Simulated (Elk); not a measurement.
## O K-edge absorption of GdO

```xyz
2
Lattice="0.0000 2.7000 2.7000 2.7000 0.0000 2.7000 2.7000 2.7000 0.0000" Properties=species:S:1:pos:R:3 pbc="T T T"
Gd    0.0000    0.0000    0.0000
O     4.0500    4.0500    4.0500
```

Atom numbers follow the list: Gd1, O2.

Conventional cell: a = 5.400 Å, b = 5.400 Å, c = 5.400 Å, α = 90.00°, β = 90.00°, γ = 90.00°. Around Gd (atom 1) lie 4 O at 2.34 Å. O (atom 2) has 4 Gd at 2.34 Å as nearest neighbours.

The cell comes from COD entry 1539084, which wasn't checked; take it as a given geometry.

Where the f shell is localised, expect the real compound to differ from this run without U.

Runs of this kind can end on a higher state of the open shell or of the magnetic order, so this needn't be the ground state of the method.

No spin–orbit coupling, which matters for the heavy atoms here.

All numbers below come from DFT, PBE, all-electron APW+lo, Dirac cores, scalar-relativistic bands in Elk 11.2.3 with local patches.

Settings: a Γ-centred 11×11×11 k mesh, Fermi–Dirac smearing of 0.272 eV, R·Kmax = 8 on the mean sphere radius, lmax = 10, spin-polarised from start moments Gd1 up, ending with a cell moment of 7.19 μB; no run of a second program bears this one out, and levels, gaps and moments can depend on Elk's basis and start.

The O 1s shell is put among the bands by a local orbital, and Im ε is summed over dipole transitions between independent particles: no core hole and no many-body shifts, Lorentzian width 0.27 eV, then smoothed by a Gaussian of σ = 0.45 eV. The mean is that of the xx, yy and zz components. Energies count from the threshold (the core level to the lowest empty state), 507 eV on the Kohn–Sham scale; measured edges lie higher. Heights depend on the basis, and the smearing of the occupations adds weight just under the threshold. Peak positions grow less certain, by 1 to 2 eV, past some 12 eV over an onset, and fine ripples come from the finite k mesh.

Question: Where do the distinct peaks (prominence of 5 units or more within the range shown) of the orientation-averaged spectrum lie (height, with the largest as 100)?

Answer: 1.8 eV (85), 5.6 eV (100), 11.7 eV (49), 14.4 eV (49).

Question: Tabulate the spectrum, scaled to 100 at the maximum of the mean.

Answer: 
```
E − threshold (eV)  mean
              -1.4     6
              -0.4    21
               0.5    56
               1.5    83
               2.4    74
               3.4    48
               4.4    58
               5.3    98
               6.3    95
               7.2    60
               8.2    40
               9.1    43
              10.1    44
              11.0    47
              12.0    48
              12.9    43
              13.9    47
              14.8    46
              15.8    34
              16.7    39
              17.7    50
```

Cost: the Elk run behind this (2 atoms in its input) needed 60 min (wall time) on one thread of Arm Neoverse N1. The command was `OMP_NUM_THREADS=1 elk`. The host was shared, so the time is rough.
